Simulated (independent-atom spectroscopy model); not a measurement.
**X-ray reflectivity of Bi₂Se₃ / Pt / TiO₂ / GaAs**

Simulated: specular X-ray reflectivity by Parratt recursion with Névot-Croce roughness and Henke factors; no beam divergence or background; θ is the grazing angle of incidence, not 2θ. Photon energy 8047.8 eV; layers from the top.

| layer | density (g/cm³) | thickness (nm) | roughness of its top (nm) |
| --- | --- | --- | --- |
| Bi₂Se₃ | 6.15 | 2.68 | 0.72 |
| Pt | 18.64 | 7.58 | 0.62 |
| TiO₂ | 3.66 | 8.66 | 0.42 |
| GaAs | 5.32 | substrate | 0.75 |

(θ (°), log₁₀ R): (0.100, -0.02), (0.150, -0.03), (0.200, -0.04), (0.250, -0.05), (0.300, -0.07), (0.350, -0.09), (0.400, -0.13), (0.450, -0.18), (0.500, -0.27), (0.550, -0.43), (0.600, -0.68), (0.650, -1.07), (0.700, -1.64), (0.750, -2.59), (0.800, -2.97), (0.850, -2.43), (0.900, -2.27), (0.950, -2.24), (1.000, -2.27), (1.050, -2.33), (1.100, -2.43), (1.150, -2.60), (1.200, -2.88), (1.250, -3.36), (1.300, -4.29), (1.350, -3.93), (1.400, -3.40), (1.450, -3.19), (1.500, -3.12), (1.550, -3.15), (1.600, -3.25), (1.650, -3.43), (1.700, -3.72), (1.750, -4.17), (1.800, -4.78), (1.850, -4.70), (1.900, -4.34), (1.950, -4.16), (2.000, -4.10), (2.050, -4.12), (2.100, -4.20), (2.150, -4.33), (2.200, -4.50), (2.250, -4.71), (2.300, -4.91), (2.350, -5.07), (2.400, -5.14), (2.450, -5.15), (2.500, -5.13), (2.550, -5.11)

The reflectivity stays below one half from 0.55° on. Away from its ends the grid shows 4 minima deeper than 0.02 in log₁₀ R, and log₁₀ R is -5.1 at 2.55°.
